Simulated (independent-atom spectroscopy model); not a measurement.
**Simulated characterisation of TlAsPd₅**

Density 11.619 g/cm³ (from a DFT-relaxed cell); formula mass 811 g/mol; mass fractions Tl 25.2 %, As 9.2 %, Pd 65.6 %.

**Photoelectron survey.** Simulated survey. Each area is atoms × Dirac-Hartree-Slater cross section × dipole angular factor (unpolarised light) × TPP-2M mean free path, with flat transmission and tabulated elemental binding energies, so there are no chemical shifts. The TPP-2M gap parameter is set to 0, which shortens the paths if the solid is an insulator. Listed are full shells bound by more than 14 eV, with kinetic energy above 150 eV and area above 1 % of the strongest (a doublet is listed only if both partners pass the cuts on binding and kinetic energy, and then whole if its stronger partner passes 1 %); Auger lines and the 2s levels of N, O and F are left out, and shallow levels are bands in real solids.

Conditions: photon energy 1486.7 eV, 45° between source and analyser.

| binding energy (eV) | assignment | relative intensity |
| --- | --- | --- |
| 41.7 | As 3d | 4.7 |
| 50.9 | Pd 4p3/2 | 14.5 |
| 55.7 | Pd 4p1/2 | 7.5 |
| 73.5 | Tl 5p3/2 | 3.0 |
| 87.1 | Pd 4s | 6.6 |
| 94.6 | Tl 5p1/2 | 1.2 |
| 117.8 | Tl 4f7/2 | 28.8 |
| 122.2 | Tl 4f5/2 | 22.6 |
| 136.0 | Tl 5s | 1.1 |
| 141.2 | As 3p3/2 | 6.1 |
| 146.2 | As 3p1/2 | 3.2 |
| 204.7 | As 3s | 2.7 |
| 335.2 | Pd 3d5/2 | 100.0 |
| 340.5 | Pd 3d3/2 | 68.7 |
| 385.0 | Tl 4d5/2 | 26.3 |
| 405.7 | Tl 4d3/2 | 18.0 |
| 532.3 | Pd 3p3/2 | 67.9 |
| 559.9 | Pd 3p1/2 | 33.4 |
| 609.5 | Tl 4p3/2 | 10.8 |
| 671.6 | Pd 3s | 21.4 |
| 720.5 | Tl 4p1/2 | 3.4 |
| 846.2 | Tl 4s | 2.6 |

**Core-loss edges.** Calculated core-loss signals from Born partial cross sections, each subshell integrated from its own tabulated edge; fine structure, white lines and giant resonances are missing. Listed are K, p, d and f edges from 35 to 3200 eV; where a pair is split by more than 0.35 of the window only the lower edge is given, and overlap of windows is ignored.

Conditions: 200 keV beam, collection semi-angle 10 mrad, window 100 eV.

```tsv
edge (eV)	assignment	relative intensity	cross section (b)
42	As M4,5	54.2	182000
51	Pd N2,3	100.0	67100
74	Tl O2,3	12.0	40300
118	Tl N6,7	4.6	15400
141	As M2,3	2.8	9440
335	Pd M4,5	19.0	12700
385	Tl N4,5	0.52	1760
532	Pd M2,3	2.4	1620
610	Tl N3	0.15	505
1324	As L3	0.090	302
2389	Tl M5	0.023	78.6
3173	Pd L3	0.030	19.8
```

**Electron-excited X-ray lines.** Simulated for a thin foil from relativistic binary-encounter-Bethe cross sections with tabulated yields, Coster-Kronig feeding and branching; no absorption or detector response. Only a fixed set of main lines is modelled (Kα, Kβ; from Sc Lℓ, Lη, Lα, Lβ1-4,6,15, Lγ1-3; from Gd Mα and Mβ, which are rough), and Siegbahn partners within 80 eV are merged at their weighted mean. Lines under 0.5 % are left out.

Conditions: 60 keV beam, spectrum up to 10 keV.

| energy (keV) | assignment | relative intensity |
| --- | --- | --- |
| 1.120 | As Lℓ | 0.95 |
| 1.282 | As Lα1,2 | 20.5 |
| 1.317 | As Lβ1 | 8.7 |
| 1.384 | As Lβ3,4 | 1.2 |
| 2.270 | Tl Mα1,2 | 31.3 |
| 2.362 | Tl Mβ | 16.4 |
| 2.503 | Pd Lℓ | 3.7 |
| 2.660 | Pd Lη | 1.1 |
| 2.838 | Pd Lα1,2 | 100.0 |
| 2.990 | Pd Lβ1 | 37.0 |
| 3.062 | Pd Lβ3,4 | 8.5 |
| 3.087 | Pd Lβ6 | 0.69 |
| 3.172 | Pd Lβ2,15 | 8.1 |
| 3.329 | Pd Lγ1 | 3.1 |
| 3.553 | Pd Lγ2,3 | 1.5 |
| 8.953 | Tl Lℓ | 0.72 |

**X-ray optical constants.** Computed refractive index n = 1 − δ + iβ (Henke tables, independent atoms, no near-edge structure). The attenuation length counts photoabsorption alone, and no critical angle is given where β exceeds 0.3 δ.

```
hν (eV)          δ          β  attenuation length (μm)  critical angle (°)
  91.84  9.641e-02  4.488e-02                   0.0239                   –
    427  2.833e-03  4.684e-03                   0.0493                   –
    748  2.432e-03  1.618e-03                   0.0815                   –
    799  2.228e-03  1.339e-03                   0.0923                   –
 1486.7  7.537e-04  2.218e-04                    0.299                2.22
 5414.7  6.844e-05  1.143e-05                     1.59               0.670
   5610  6.393e-05  1.007e-05                     1.75               0.648
 8047.8  3.122e-05  2.701e-06                     4.54               0.453
12398.4  1.278e-05  6.651e-07                     12.0               0.290
17479.3  6.548e-06  3.275e-07                     17.2               0.207
```

The total electron density is 2.97 per Å³.
